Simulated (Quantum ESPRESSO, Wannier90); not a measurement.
Wannier functions of Ti (P6/mmm, model phase)

Structure: Materials Project mp-72, symmetrised, not relaxed again. This isn't the element's usual structure (hcp); take it as a model of another phase. Level: PBE, no spin polarisation, no spin-orbit coupling; pw.x of Quantum ESPRESSO at 68 Ry with PseudoDojo potentials, 6×6×10 k-points, Wannier90. Density: 12×12×14 mesh, cold smearing 0.01 Ry.

On the energy scale of pw.x, whose zero is arbitrary, the Fermi level lies at 13.61 eV.

Input w.win:

```
num_bands = 9
num_wann = 9
exclude_bands = 1-3,13-53
num_iter = 800
conv_tol = 1.0e-6
conv_window = 4
write_hr = true
write_u_matrices = true
auto_projections = true
begin unit_cell_cart
ang
    4.5673698058    0.0000000000    0.0000000000
   -2.2836849029    3.9554582803    0.0000000000
    0.0000000000    0.0000000000    2.8262400000
end unit_cell_cart
begin atoms_frac
Ti   0.0000000000  0.0000000000  0.0000000000
Ti   0.3333333333 -0.3333333333  0.5000000000
Ti  -0.3333333333  0.3333333333  0.5000000000
end atoms_frac
mp_grid = 6 6 10
begin kpoints
0.0000000000 0.0000000000 0.0000000000
0.0000000000 0.0000000000 0.1000000000
0.0000000000 0.0000000000 0.2000000000
... (357 more lines: the 6x6x10 mesh through Gamma)
end kpoints
```

Input of pw2wannier90.x that gives the overlap and projection files (equivalent; here they were cut from one run over all bands):

```
&inputpp
  outdir = './out'
  prefix = 'pwscf'
  seedname = 'w'
  write_amn = .true.
  write_mmn = .true.
  atom_proj = .true.
  atom_proj_exclude = 1 5 6 7 8 9 10 11 15 16 17 18 19 20 21 25 26 27 28 29 30
/
```

Output w.wout (banner and timings cut):

```
                                    ------
                                    SYSTEM
                                    ------

                              Lattice Vectors (Ang)
                    a_1     4.567370   0.000000   0.000000
                    a_2    -2.283685   3.955458   0.000000
                    a_3     0.000000   0.000000   2.826240

                   Unit Cell Volume:      51.05897  (Ang^3)

                        Reciprocal-Space Vectors (Ang^-1)
                    b_1     1.375668   0.794242  -0.000000
                    b_2     0.000000   1.588485   0.000000
                    b_3     0.000000  -0.000000   2.223161

 *----------------------------------------------------------------------------*
 |   Site       Fractional Coordinate          Cartesian Coordinate (Ang)     |
 +----------------------------------------------------------------------------+
 | ti   1   0.00000   0.00000   0.00000   |    0.00000   0.00000   0.00000    |
 | ti   2   0.33333  -0.33333   0.50000   |    2.28368  -1.31849   1.41312    |
 | ti   3  -0.33333   0.33333   0.50000   |   -2.28368   1.31849   1.41312    |
 *----------------------------------------------------------------------------*
                                ------------
                                K-POINT GRID
                                ------------

             Grid size =  6 x  6 x 10      Total points =  360

 *---------------------------------- MAIN ------------------------------------*
 |  Number of Wannier Functions               :                 9             |
 |  Number of Objective Wannier Functions     :                 9             |
 |  Number of input Bloch states              :                 9             |
 |  Output verbosity (1=low, 5=high)          :                 1             |
 |  Timing Level (1=low, 5=high)              :                 1             |
 |  Optimisation (0=memory, 3=speed)          :                 3             |
 |  Length Unit                               :               Ang             |
 |  Post-processing setup (write *.nnkp)      :                 F             |
 |  Using Gamma-only branch of algorithms     :                 F             |
 *----------------------------------------------------------------------------*
 *------------------------------- WANNIERISE ---------------------------------*
 |  Total number of iterations                :               800             |
 |  Number of CG steps before reset           :                 5             |
 |  Trial step length for line search         :             2.000             |
 |  Convergence tolerence                     :         0.100E-05             |
 |  Convergence window                        :                 4             |
 |  Iterations between writing output         :                 1             |
 |  Iterations between backing up to disk     :               100             |
 |  Write r^2_nm to file                      :                 F             |
 |  Write xyz WF centres to file              :                 F             |
 |  Write on-site energies <0n|H|0n> to file  :                 F             |
 |  Use guiding centre to control phases      :                 F             |
 |  Use phases for initial projections        :                 F             |
 *----------------------------------------------------------------------------*
 *-------------------------------- PLOTTING ----------------------------------*
 |  Plotting Hamiltonian in WF basis          :                 T             |
 *----------------------------------------------------------------------------*

       ... (k-mesh section left out)

 Starting a new Wannier90 calculation ...

 Reading overlaps from w.mmn

 Reading projections from w.amn

 *------------------------------- WANNIERISE ---------------------------------*
 +--------------------------------------------------------------------+<-- CONV
 | Iter  Delta Spread     RMS Gradient      Spread (Ang^2)            |<-- CONV
 +--------------------------------------------------------------------+<-- CONV

 ------------------------------------------------------------------------------
 Initial State
  WF centre and spread    1  ( -0.000000,  0.000000,  0.000000 )     0.39542467
  WF centre and spread    2  (  0.000000,  0.000000,  0.000000 )     0.39378889
  WF centre and spread    3  ( -0.000000,  0.000000,  0.000000 )     0.39378889
  WF centre and spread    4  (  2.283685, -1.318486,  1.413120 )     0.39658665
  WF centre and spread    5  (  2.283685, -1.319533,  1.413120 )     0.39792439
  WF centre and spread    6  (  2.283685, -1.317436,  1.413120 )     0.39792439
  WF centre and spread    7  ( -2.283685,  1.318486,  1.413120 )     0.39658665
  WF centre and spread    8  ( -2.283685,  1.319533,  1.413120 )     0.39792439
  WF centre and spread    9  ( -2.283685,  1.317436,  1.413120 )     0.39792439
  Sum of centres and spreads ( -0.000000,  0.000000,  8.478720 )     3.56787334

      0     0.357E+01     0.0000000000        3.5678733207  <-- CONV
        O_D=      0.0000000 O_OD=      0.0007277 O_TOT=      3.5678733 <-- SPRD
 ------------------------------------------------------------------------------
      1    -0.315E-06     0.0001846571        3.5678730053  <-- CONV
        O_D=      0.0000000 O_OD=      0.0007274 O_TOT=      3.5678730 <-- SPRD
      2    -0.246E-07     0.0000816402        3.5678729807  <-- CONV
        O_D=      0.0000000 O_OD=      0.0007274 O_TOT=      3.5678730 <-- SPRD
      3    -0.464E-09     0.0000234093        3.5678729802  <-- CONV
        O_D=      0.0000000 O_OD=      0.0007274 O_TOT=      3.5678730 <-- SPRD
      4    -0.880E-10     0.0000078870        3.5678729801  <-- CONV
        O_D=      0.0000000 O_OD=      0.0007274 O_TOT=      3.5678730 <-- SPRD
             <<<     Delta < 1.000E-06  over  4 iterations     >>>
             <<< Wannierisation convergence criteria satisfied >>>
 Final State
  WF centre and spread    1  ( -0.000000,  0.000000,  0.000000 )     0.39542592
  WF centre and spread    2  (  0.000000,  0.000000,  0.000000 )     0.39379217
  WF centre and spread    3  ( -0.000000,  0.000000,  0.000000 )     0.39379214
  WF centre and spread    4  (  2.283685, -1.318486,  1.413120 )     0.39658564
  WF centre and spread    5  (  2.283685, -1.319533,  1.413120 )     0.39792292
  WF centre and spread    6  (  2.283685, -1.317436,  1.413120 )     0.39792283
  WF centre and spread    7  ( -2.283685,  1.318486,  1.413120 )     0.39658564
  WF centre and spread    8  ( -2.283685,  1.319533,  1.413120 )     0.39792292
  WF centre and spread    9  ( -2.283685,  1.317436,  1.413120 )     0.39792283
  Sum of centres and spreads ( -0.000000,  0.000000,  8.478720 )     3.56787300

         Spreads (Ang^2)       Omega I      =     3.567145574
        ================       Omega D      =     0.000000036
                               Omega OD     =     0.000727369
    Final Spread (Ang^2)       Omega Total  =     3.567872980
```
